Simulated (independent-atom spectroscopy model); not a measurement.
# Angle-resolved photoemission from 13 nm Co on GaAs

Calculated: angle-resolved photoelectron peak ratio of a uniform film on a substrate, with effective attenuation lengths from TPP-2M inelastic mean free paths (nominal band gaps) corrected for elastic scattering by the single-scattering albedo, Dirac-Hartree-Slater cross sections, magic-angle geometry in the dipole approximation. Angles are from the surface normal. Film Co (7.91 g/cm³) on GaAs (5.32 g/cm³), photon energy 9251.7 eV, peaks Co 1s (film) and As 2s (substrate).

Attenuation lengths: 1.88 nm for the film peak in the film, 7.84 nm for the substrate peak in the film and 11.0 nm in the substrate.

The ratio is R = R∞·[1 − exp(−d/(L_f cos θ))]/exp(−d/(L_s cos θ)), with L_f and L_s the first two lengths and R∞ = 4.614 the ratio of the bulk signals, which holds the third.

```
emission angle (°)  film/substrate ratio
                 0                  24.2
                10                  24.8
                20                  26.9
                30                  31.3
                40                  40.1
                45                  48.1
                50                  60.8
                55                  83.0
```
